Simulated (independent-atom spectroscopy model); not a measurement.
# X-ray reflectivity of InSb / InP

Simulated: specular X-ray reflectivity by Parratt recursion with Névot-Croce roughness and Henke factors; no beam divergence or background; θ is the grazing angle of incidence, not 2θ. Photon energy 8047.8 eV; layers from the top.

| layer | density (g/cm³) | thickness (nm) | roughness of its top (nm) |
| --- | --- | --- | --- |
| InSb | 5.13 | 33 | 0.27 |
| InP | 4.81 | substrate | 0.72 |

```
θ (°)  log₁₀ R
 0.08    -0.03
 0.11    -0.04
 0.14    -0.05
 0.17    -0.06
  0.2    -0.08
 0.23    -0.11
 0.26    -0.15
 0.29    -0.27
 0.32    -0.63
 0.35    -0.98
 0.38    -1.21
 0.41    -1.45
 0.44    -1.60
 0.47    -1.74
  0.5    -1.91
 0.53    -2.04
 0.56    -2.13
 0.59    -2.24
 0.62    -2.37
 0.65    -2.46
 0.68    -2.53
 0.71    -2.62
 0.74    -2.73
 0.77    -2.80
  0.8    -2.85
 0.83    -2.93
 0.86    -3.02
 0.89    -3.08
 0.92    -3.12
 0.95    -3.19
 0.98    -3.27
 1.01    -3.33
 1.04    -3.37
 1.07    -3.42
  1.1    -3.49
 1.13    -3.55
 1.16    -3.59
 1.19    -3.63
 1.22    -3.69
 1.25    -3.75
```

The reflectivity stays below one half from 0.32° on. Away from its ends the grid shows no minima deeper than 0.02 in log₁₀ R, and log₁₀ R is -3.7 at 1.25°.
